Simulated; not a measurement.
**Two states of KCrF$_{3}$**

```
K F Cr
1.0
     4.12682    4.12682    0.00000
     0.00000    4.12682    4.12682
     4.12682    0.00000    4.12682
K F Cr
2 6 2
Direct
  0.00000 0.00000 0.00000
  0.50000 0.50000 0.50000
  0.00000 0.50000 0.00000
  0.50000 0.00000 0.50000
  0.00000 0.00000 0.50000
  0.50000 0.50000 0.00000
  0.00000 0.50000 0.50000
  0.50000 0.00000 0.00000
  0.25000 0.25000 0.25000
  0.75000 0.75000 0.75000
```

The numbers come from plane-wave PAW DFT: r2SCAN, 500 eV, 5×5×5 Γ-centred k points, fermi-dirac occupations (width 0.1 eV). Nothing was relaxed. The cell carries a charge of -1 e on a uniform background.

State A: Cr9 up, Cr10 up (collinear spin). State B: Cr9 up, Cr10 down (collinear spin).

Question: Compare the two self-consistent states.

Answer: State A is lower by 56.1 meV an atom at zero smearing; in free energy at this smearing B lies +48.2 meV an atom from A.

```csv
state,free energy (meV/atom),largest moment in a small sphere (μB),net moment (μB/cell),gap on mesh (eV),pressure (GPa),largest force (eV/Å)
A,0.0,3.46,8.96,metal,n/a,0.00
B,48.2,3.43,0.00,metal,n/a,0.00
```

Origin: a known structure type with other elements, at an estimated volume, so it need not be a known compound. Caveats: semilocal functionals often miss the gap of such magnets; charged cell with a uniform background.

Run times: of two timed runs behind this (inputs of 10 atoms), the shorter took 70 s of wall time and the longer 2.2 min, on 2 threads (processor not recorded). The program was a development build.
